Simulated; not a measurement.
Question: InPd (CsCl type, Pm-3m) is relaxed with the unnamed program at the PBEsol level (PAW). What lattice parameters of the conventional cell result?

Answer: a = 3.247 Å.

Symmetry was held in the PBEsol relaxation. The run is not spin-polarised.

Potentials: the earlier of the program's two PAW sets. The files were generated under PBE; for other functionals the program regenerates the frozen cores, and for LDA and PBEsol the local potential too.
